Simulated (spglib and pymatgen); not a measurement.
Space group P-6m2 (No. 187); a = 3.1835 Å, b = 3.1835 Å, c = 16.9506 Å, α = 90.00°, β = 90.00°, γ = 120.00°

```csv
atom,site,symmetry,x,y,z
W,1a,-6m2,0.0000,0.0000,0.0000
S,2h,3m.,0.3333,0.6667,0.0920
```

Problem. List all atoms of the conventional cell.

Solution. 3 atoms, in fractional coordinates:

| atom | x | y | z |
|---|---|---|---|
| W | 0.0000 | 0.0000 | 0.0000 |
| S | 0.3333 | 0.6667 | 0.0920 |
| S | 0.3333 | 0.6667 | 0.9080 |

Structure: Materials Project mp-1023937, relaxed with DFT. (spglib and pymatgen; tolerance 0.01 Å.)
